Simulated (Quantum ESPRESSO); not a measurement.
```
ZrO2
1.0
    3.60017     0.00000     0.00000
    0.00000     3.60017     0.00000
    0.00000     0.00000     5.22516
Zr O
2 4
Direct
  0.00000   0.00000   0.00000
  0.50000   0.50000   0.50000
  0.00000   0.50000   0.30943
  0.00000   0.50000   0.80943
  0.50000   0.00000   0.19057
  0.50000   0.00000   0.69057
```
The cell was made here from a computed Materials Project entry: O3 and its equivalents moved by 0.04 Å along (0.00, 0.00, 1.00), space group kept. The parent is ZrO2 in P4₂/nmc. Stability against distortions was not tested. The run has no spin polarisation.

A lattice sum over point charges, one formal value an element (Zr +4, O -2), with no Sternheimer factor, costs far less than a self-consistent run. Taken along the main axis of each site's self-consistent tensor, it gives:

```
site                  V along that axis, point charges (a.u.)
--------------------  ---------------------------------------
Zr (atoms 1, 2)                                         0.013
O (atoms 3, 4, 5, 6)                                   -0.072
```

**Question.** How do the values of the PAW reconstruction of the field gradient on a scalar-relativistic PBE ground state (a modified build of Quantum ESPRESSO, JTH datasets) compare?

**Answer.** 
| site | Vzz, PAW (a.u.) | PAW over point charges |
|---|---|---|
| Zr | 0.768 | 58 |
| O | 0.107 | -1.5 |
Along that axis the sign differs on O.  Cores are frozen. Against all-electron runs on small test molecules, this scheme's |Vzz| missed by −2 to +6 % on O. Zr had no test against all-electron runs.
